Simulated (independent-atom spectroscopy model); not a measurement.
# X-ray reflectivity of BN / GaN

Calculated: specular X-ray reflectivity by Parratt recursion with Névot-Croce roughness and Henke factors; no beam divergence or background; θ is the grazing angle of incidence, not 2θ. Photon energy 10000 eV; layers from the top.

| layer | density (g/cm³) | thickness (nm) | roughness of its top (nm) |
| --- | --- | --- | --- |
| BN | 2.01 | 12.6 | 0.14 |
| GaN | 6.15 | substrate | 0.65 |

(θ (°), log₁₀ R): (0.100, 0.00), (0.150, 0.00), (0.200, -0.01), (0.250, -0.06), (0.300, -0.94), (0.350, -1.42), (0.400, -2.08), (0.450, -3.05), (0.500, -2.75), (0.550, -2.54), (0.600, -2.66), (0.650, -3.06), (0.700, -4.00), (0.750, -4.16), (0.800, -3.52), (0.850, -3.43), (0.900, -3.63), (0.950, -4.20), (1.000, -6.70), (1.050, -4.47), (1.100, -4.12), (1.150, -4.14), (1.200, -4.44), (1.250, -5.16), (1.300, -5.40), (1.350, -4.81), (1.400, -4.65), (1.450, -4.77), (1.500, -5.12), (1.550, -5.57), (1.600, -5.40), (1.650, -5.16), (1.700, -5.14), (1.750, -5.30), (1.800, -5.57), (1.850, -5.70), (1.900, -5.59), (1.950, -5.51), (2.000, -5.56), (2.050, -5.70)

The reflectivity stays below one half from 0.3° on. Away from its ends the grid shows 6 minima deeper than 0.02 in log₁₀ R, and log₁₀ R is -5.7 at 2.05°.
